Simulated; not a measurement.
Input file for the program:

Input:
```yaml
crystal:
  lattice:
    - [3.1466269562, 0.0, 0.0]
    - [-1.5733134781, 2.7250588803, 0.0]
    - [0.0, 0.0, 5.0382504144]
  atoms:
    - { symbol: Mg, position: [0.3333333333, 0.6666666667, 0.75] }
    - { symbol: Mg, position: [0.6666666667, 0.3333333333, 0.25] }
kpoints:
  mp_grid: { grid: [15, 15, 8] }
  band_path:
    path:
      - [[0.0, 0.0, 0.0], [0.5, 0.0, 0.0], [0.3333333333, 0.3333333333, 0.0], [0.0, 0.0, 0.0], [0.0, 0.0, 0.5], [0.5, 0.0, 0.5], [0.3333333333, 0.3333333333, 0.5], [0.0, 0.0, 0.5]]  # Γ-M-K-Γ-A-L-H-A
      - [[0.5, 0.0, 0.5], [0.5, 0.0, 0.0]]  # L-M
      - [[0.3333333333, 0.3333333333, 0.5], [0.3333333333, 0.3333333333, 0.0]]  # H-K
    npoints: 12
basis: { xc_grid: 2 }
hamiltonian:
  xc: lda
  pseudopotentials: { kind: paw }
scf:
  n_extra_bands: 8
  convergence: { dr2_threshold: 0.0000000001 }
  occupations: { method: gaussian, width: 0.1 }
checkpoint: { write: metal.run }
output:
  forces: true
  stress: true
  eigenvalues: true
  cutoff_correction: 700 eV
  dos:
    e_range: [-15.0, 12.0]
    de: 0.05
    nscf_kmesh: { grid: [23, 23, 12] }
    projected: { site_lists: { cell: [Mg] } }
```

Output (shortened):

```
Pseudopotential: Mg, paw, valence charge 10
Functional definition: SPW92
Crystal: 2 atoms, lattice volume = 43.202 Å³
Basis set: ecut = 420 eV, 845 PW (Γ), exchange–correlation on 48×48×72 points (8 copies of the dense FFT grid, shifted against one another)
Bands: 18, of which v1, the nominal top of the filled ones, is band 10 counted from 1 (9 counted from 0)
Symmetry: 24 space group operations
Space group: P63/mmc (ITA 194), of the structure as read, at distance tolerance 3.5e-5 Å
k-points: 135 of 1800
SCF iter   1: F=—  HF=-3803.216316 eV  |F-HF|=—  |Δ(HF+E_count)|=         —  Δρ=6.47e-3  dr2=6.35e-3  ethr=1.77e-3  ⟨swp⟩=5.1  Hψ=11959  notcnv=0  defer=120
preconditioner: auto → none
SCF iter   2: F=—  HF=-3803.208732 eV  |F-HF|=—  |Δ(HF+E_count)|=   7.58e-3  Δρ=2.55e-3  dr2=1.38e-3  ethr=3.17e-5  ⟨swp⟩=2.0  Hψ=4699  notcnv=0  defer=162
SCF iter   3: F=—  HF=-3803.208200 eV  |F-HF|=—  |Δ(HF+E_count)|=   5.32e-4  Δρ=4.28e-4  dr2=6.98e-5  ethr=6.89e-6  ⟨swp⟩=2.0  Hψ=3184  notcnv=0  defer=162
SCF iter   4: F=—  HF=-3803.208214 eV  |F-HF|=—  |Δ(HF+E_count)|=   1.35e-5  Δρ=3.54e-5  dr2=2.16e-7  ethr=3.49e-7  ⟨swp⟩=1.0  Hψ=2109  notcnv=0  defer=162
SCF iter   5: F=—  HF=-3803.208214 eV  |F-HF|=—  |Δ(HF+E_count)|=   2.07e-7  Δρ=4.79e-6  dr2=4.94e-9  ethr=1.08e-9  ⟨swp⟩=2.0  Hψ=3470  notcnv=0  defer=162
SCF iter   6: F=-3803.208214 eV  HF=-3803.208214 eV  |F-HF|=3.41e-11  |Δ(HF+E_count)|=   7.25e-9  Δρ=2.36e-7  dr2=1.38e-11  ethr=1.00e-12  ⟨swp⟩=7.1  Hψ=10750  notcnv=0
SCF 1 converged in 6 iterations: F = -3803.208214 eV  dr2 = 1.38e-11
NSCF: frozen V_eff on 111 k-points
NSCF: frozen V_eff on 392 k-points
SCF converged after 6 iterations
Free energy (F): -3803.208214 eV
Harris-Foulkes:  -3803.208214 eV  (|F-HF|=3.41e-11)
Internal energy: -3803.203493 eV  (E = F + TS)
E sigma→0 (E₀):  -3803.205853 eV
Entropy (-TS):   -0.004721 eV (-2.360 meV/atom)
Estimated correction to a cutoff of 700 eV: -0.000310 eV
Fermi energy:    5.965058 eV
--- Per-component energies (eV) ---
  E_band       = -705.149760
  E_kinetic    = 151.167571
  E_local      = -3192.316263  (includes V_loc(G=0)·N_el)
  E_nonlocal   = 193.225376
  E_hartree    = 1137.011863
  E_xc         = -56.843930
  E_vxc        = -73.900152  (∫ρ·V_xc dr)
  E_paw        = -542.529705  (= ΣΔE_a)
  E_vpaw       = -57.349812  (= ΣTr[D̂ρ^β])
  E_aug_tail   = 0.000001  (compensation charges beyond the density's cutoff)
  E_ewald      = -1493.219364
  E_core_change = 0.300959  (= ΣΔE_core)
  E_smearing   = -0.004721  (= −TS)
  E_closure    =  0.000000  (closes the sum)
  Σ components = -3803.208214   (vs F -3803.208214, Δ=0.00e0)
  [band-id]    e_kinetic+e_local+e_nonlocal+2·e_hartree+e_vxc+e_vpaw+e_augmentation_tail = -705.149553   (vs E_band -705.149760, Δ=2.07e-4)
--- Forces (eV/Å), atoms counted from 1 ---
  atom   1  Mg     0.00000000     0.00000000     0.00000000
  atom   2  Mg     0.00000000     0.00000000     0.00000000
  max |Σ_I F_I| component: 9.25e-18 eV/Å
--- Stress (GPa, compression-positive) ---
        0.005580       0.000000       0.000000
        0.000000       0.005580       0.000000
        0.000000       0.000000       0.001404
  P = ⅓ Tr σ = 0.0042 GPa (0.042 kbar)
--- Band table (eV; the first three rows and the last of 135) ---
  k-point 0: bands = ["-69.2890", "-69.2844", "-36.7380", "-36.7007", "-36.7007", "-36.6943", "-36.6939", "-36.6939", "-1.2163", "4.3015", "4.8252", "17.0574", "17.0574", "17.1905", "17.1905", "18.1954", "19.7352", "21.1731"]
  k-point 1: bands = ["-69.2888", "-69.2846", "-36.7364", "-36.7004", "-36.7004", "-36.6959", "-36.6942", "-36.6942", "-1.1231", "3.2164", "6.0679", "17.1291", "17.1291", "17.2504", "17.2504", "17.4065", "19.8001", "20.0898"]
  k-point 2: bands = ["-69.2883", "-69.2851", "-36.7317", "-36.7007", "-36.6997", "-36.6997", "-36.6949", "-36.6949", "-0.8444", "2.0681", "7.6885", "15.5085", "17.3357", "17.3357", "17.4230", "17.4230", "19.9500", "19.9733"]
  k-point 134: bands = ["-69.2839", "-69.2839", "-36.7279", "-36.7279", "-36.7177", "-36.7177", "-36.7020", "-36.7020", "6.1360", "6.1360", "6.6310", "6.6310", "7.5512", "7.5512", "17.4326", "17.4326", "17.6013", "17.6013"]
```

Cost: around 18 core-seconds (rough) on shared cores.

Space group P6_3/mmc (hcp (Mg type)). The LDA relaxation kept the symmetry of its start.

Potentials: the later of the program's two PAW sets.

The program is a plane-wave DFT code.
